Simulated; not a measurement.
Phonons of hypothetical Bi₂Te₃ (space group P-3m1) at Γ, M = (0.5, 0.0, 0.0), A = (0.0, 0.0, 0.5), L = (0.5, 0.0, 0.5).

hypothetical Bi$_{2}$Te$_{3}$ (space group P-3m1)

```
Bi2Te3
1.0
    4.43442     0.00000     0.00000
   -2.21721     3.84032     0.00000
    0.00000     0.00000    11.14707
Bi Te
2 3
Cartesian
  0.00000   2.56022   2.06129
  2.21721   1.28011   9.08578
  0.00000   0.00000   0.00000
  0.00000   2.56022   7.36469
  2.21721   1.28011   3.78238
```

Level of theory: PBE (plane waves to 420 eV, PAW, scalar-relativistic). DFPT wavenumbers on a 10×10×4 k mesh, in cm⁻¹; i marks imaginary ones, q is in fractions of the reciprocal vectors of the cell shown, and the three acoustic modes at Γ are left out. The non-analytic (LO-TO) term is not included, so polar modes at Γ have their transverse values. The program warned that its band solver left a few bands short of their tolerance. Bi2Te3 was placed on the given prototype; in this space group it isn't among the measured cells at hand, so it is a hypothetical phase, unless it forms under other conditions; the measured ambient cells at hand have space group No. 166. Bi2Te3 was relaxed with its symmetry unable to fall. Spin-orbit coupling is left out, though Bi and Te are heavy. The crystal is layered, and plain PBE lacks the dispersion forces that help to bind its layers: they relax too far apart, and the modes in which they move against each other (the lowest ones at A) come out too soft.

```tsv
q	wavenumbers (cm⁻¹)
Γ	36 (×2), 54, 65 (×2), 97 (×2), 102 (×2), 107, 132, 139
M = (0.5, 0.0, 0.0)	30, 35, 47, 49, 52, 65, 70, 73, 92, 94, 95, 98, 102, 115, 125
A = (0.0, 0.0, 0.5)	5 (×2), 11, 35 (×2), 53, 65 (×2), 97 (×2), 102 (×2), 110, 136, 140
L = (0.5, 0.0, 0.5)	31, 35, 47, 48, 52, 65, 69, 75, 92, 93, 95, 98, 102, 114, 126
```

Highest mode: 140 cm⁻¹ at A = (0.0, 0.0, 0.5).
